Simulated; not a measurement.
Formation energies at 0 K from DFT-r²SCAN with PAW potentials, against the elements in the same set-up, with no fitted corrections:

| phase | ΔH_f (eV/atom) |
|---|---|
| LaSb, rock salt | -1.533 |
| La2Sb, I4/mmm (La on 4e, La on 4c, Sb on 4e) | -1.073 |

Problem. Is La4Sb3, I-43d (La on 16c, Sb on 12a) stable against these phases and the elements? Estimate its formation energy too.

Solution. Its ΔH_f is -1.332 eV/atom. The lowest competing mixture is 0.57 LaSb + 0.43 La2Sb (fractions of atoms) at -1.336 eV/atom, so it lies 4 meV/atom above it and comes out slightly unstable at 0 K at this level. So small a margin is within the functional's uncertainty and doesn't settle whether the real compound decomposes. The full set behind this holds at least three quarters of the ordered compounds of these elements in the selection from the Crystallography Open Database that was checked; others could change the result.

Standing as an ambient phase not checked: La4Sb3, I-43d (La on 16c, Sb on 12a); LaSb, rock salt; La2Sb, I4/mmm (La on 4e, La on 4c, Sb on 4e). All cells were relaxed under the symmetry of their starts (and spin orders); stability against distortions was not tested throughout. Spin–orbit coupling is left out wherever it is not named.

Potentials: the later of the program's two PAW sets.

Formation energies count from the lowest solids of the elements computed at the same level, not from gases.
